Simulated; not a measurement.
The relaxed structure here is a generated cell of AlN: the first start was made by a random draw of sites in a space group, and the end was not matched to a known phase here, so it may be hypothetical. Known forms of AlN include space group No. 186, 216.

One stationary structure of AlN. Computed with PBE (plane waves to 420 eV, PAW, scalar-relativistic).

```
CELL_PARAMETERS angstrom
      6.61947     0.00000     0.00000
      0.00000     6.61947     0.00000
      0.00000     0.00000     2.69434
ATOMIC_POSITIONS crystal
  Al 0.20005 0.50000 0.50000
  Al 0.79995 0.50000 0.50000
  Al 0.50000 0.20005 0.50000
  Al 0.50000 0.79995 0.50000
  N  0.38007 0.00000 0.00000
  N  0.61993 0.00000 0.00000
  N  0.00000 0.38007 0.00000
  N  0.00000 0.61993 0.00000
```

**Question.** Determine the symmetry and give the standard cell with its independent sites.

**Answer.** Space group P4/mmm (No. 123); a = b = 6.6195 Å, c = 2.6943 Å, α = β = γ = 90.00°

```tsv
atom	site	symmetry	x	y	z
Al	4o	m2m.	0.2001	0.5000	0.5000
N	4l	m2m.	0.0000	0.3801	0.0000
```

**Question.** Give the shortest distances between elements (the closest pairs, up to four, under 3.6 Å).

**Answer.** N–N 1.59 Å; Al–N 2.05 Å; Al–Al 2.65 Å.

| Item | Result |
|---|---|
| Volume per atom | 14.76 Å³ |
| Band gap | zero (metallic) |
| Density of states at the Fermi level | about 0.42 states/eV/atom (0.05 eV Fermi–Dirac broadening, 7×7×17 k-mesh) |

No spin polarisation in the result.

The run could not lose the symmetry of its start, so the end can be a saddle point.
